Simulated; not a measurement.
Consider the following.

NbN (rock salt)

```yaml
crystal:
  lattice:
    - [0.00000, 2.21059, 2.21059]
    - [2.21059, 0.00000, 2.21059]
    - [2.21059, 2.21059, 0.00000]
  atoms:
    - { symbol: N, position: [0.00000, 0.00000, 0.00000] }
    - { symbol: Nb, position: [0.50000, 0.50000, 0.50000] }
```

Scan: atom 2 (Nb, nearest neighbour N at 2.211 Å; its periodic images, 3.1 Å or more away, move with it) is displaced along Cartesian [111], direction (0.577, 0.577, 0.577) in Cartesian axes, by s. The other atoms stay.

Computed with PBE (plane waves to 420 eV, PAW, scalar-relativistic). k mesh 15×15×15 (Γ-centred), Fermi-Dirac smearing 0.05 eV. The energy includes the smearing's −TS. With partly filled bands, energies and forces of such displacements shift with the k mesh and the smearing. NbN is run without spin polarisation. NbN was relaxed with its symmetry unable to fall. The PAW data are the program's earlier set. This is a high-temperature form of NbN. The zero of ΔE is the undisplaced structure.

The scan covers s from -0.440 to 0.440 Å in 11 points.

Question: Is this a single well or a double well?

Answer: A single well with its minimum at or next to zero displacement.

Question: Is the energy the same for equal positive and negative displacements?

Answer: Even: the same for both signs. With its periodic images moving along, the atom's site symmetry in this cell is m-3m.

Question: What force acts on the atom along the line at s = -0.440 Å?

Answer: 3.55 eV/Å.

Question: What is the energy change at s = 0.440 Å?

Answer: 759 meV/cell.

Question: What is the force constant k = d²E/ds² of this move at s = 0?

Answer: 6.41 eV/Å².

(A displaced cell: forces are minus the slopes of the energy, force constants its curvatures, and phonons follow from these.)
